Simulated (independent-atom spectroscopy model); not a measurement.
Calculated: specular X-ray reflectivity by Parratt recursion with Névot-Croce roughness and Henke factors; no beam divergence or background; θ is the grazing angle of incidence, not 2θ. Photon energy 8047.8 eV (λ = 1.5406 Å).

**Question.** A film of Ir lies on Al₂O₃ (density 3.95 g/cm³, roughness 0.51 nm). What thickness, density and surface roughness give this curve?

(θ (°), log₁₀ R): (0.100, -0.01), (0.150, -0.02), (0.200, -0.03), (0.250, -0.04), (0.300, -0.05), (0.350, -0.06), (0.400, -0.08), (0.450, -0.10), (0.500, -0.14), (0.550, -0.20), (0.600, -0.32), (0.650, -0.57), (0.700, -1.11), (0.750, -1.82), (0.800, -1.52), (0.850, -1.34), (0.900, -1.38), (0.950, -1.58), (1.000, -1.95), (1.050, -2.54), (1.100, -2.84), (1.150, -2.44), (1.200, -2.22), (1.250, -2.18), (1.300, -2.26), (1.350, -2.47), (1.400, -2.81), (1.450, -3.31), (1.500, -3.50), (1.550, -3.17), (1.600, -2.95), (1.650, -2.88), (1.700, -2.93), (1.750, -3.07), (1.800, -3.33), (1.850, -3.70), (1.900, -4.02), (1.950, -3.90), (2.000, -3.67), (2.050, -3.55)

**Answer.** The curve was made with thickness 9.77 nm, density 22.34 g/cm³ and roughness 0.35 nm. In a fit the fringe spacing fixes the thickness, the fringe contrast, and the critical angle where the film's is the higher one, the density, and the decay at high angle the roughness. Three successive clear minima on this grid, from 1.1° to 1.9°, give λ/(2Δsin θ) ≈ 11 nm without a refraction correction.
